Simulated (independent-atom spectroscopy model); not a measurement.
**NaTl₂MoF₆: ion backscattering**

Material: NaTl₂MoF₆, density 6.588 g/cm³ (from a cell in the Crystallography Open Database). Simulated ion backscattering from a thin film (Rutherford cross sections with L'Ecuyer screening, mean atomic weights, no energy loss or resonances); ideal resolution, and atoms about as light as the ion give no peak.

Input settings:

```yaml
task: "rbs"
elements: ["Na", "Tl", "Mo", "F"]
counts: [1, 2, 1, 6]
density: 6.588   # g/cm^3
ion: "He"
ion_energy: 2.0   # MeV
scattering_angle: 150   # deg
```

Conditions: 2 MeV ⁴He ions, scattering angle 150°.

| energy (keV) | assignment | relative intensity | kinematic factor | cross section (b/sr) |
| --- | --- | --- | --- | --- |
| 900 | F | 3.5 | 0.4498 | 0.111 |
| 1037 | Na | 0.89 | 0.5185 | 0.170 |
| 1711 | Mo | 13.5 | 0.8557 | 2.60 |
| 1859 | Tl | 100.0 | 0.9295 | 9.59 |
